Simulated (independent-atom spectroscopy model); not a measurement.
# X-ray reflectivity of SnO₂ / InP

Model calculation of the specular X-ray reflectivity by Parratt recursion with Névot-Croce roughness and Henke factors; no beam divergence or background; θ is the grazing angle of incidence, not 2θ. Photon energy 8047.8 eV; layers from the top.

```
layer  density (g/cm³)  thickness (nm)  roughness of its top (nm)
 SnO₂              6.3            13.3                       0.14
  InP             4.81       substrate                       0.95
```

```tsv
θ (°)	log₁₀ R
0.1	-0.02
0.15	-0.04
0.2	-0.05
0.25	-0.08
0.3	-0.16
0.35	-0.42
0.4	-0.88
0.45	-1.48
0.5	-1.76
0.55	-1.78
0.6	-1.88
0.65	-2.11
0.7	-2.41
0.75	-2.62
0.8	-2.65
0.85	-2.66
0.9	-2.74
0.95	-2.89
1	-3.07
1.05	-3.21
1.1	-3.25
1.15	-3.27
1.2	-3.32
1.25	-3.41
1.3	-3.53
1.35	-3.63
1.4	-3.69
1.45	-3.73
1.5	-3.76
1.55	-3.83
1.6	-3.90
1.65	-3.98
1.7	-4.04
1.75	-4.08
1.8	-4.12
1.85	-4.17
1.9	-4.22
1.95	-4.28
2	-4.33
2.05	-4.38
```

The reflectivity stays below one half from 0.35° on. Away from its ends the grid shows no minima deeper than 0.02 in log₁₀ R, and log₁₀ R is -4.4 at 2.05°.
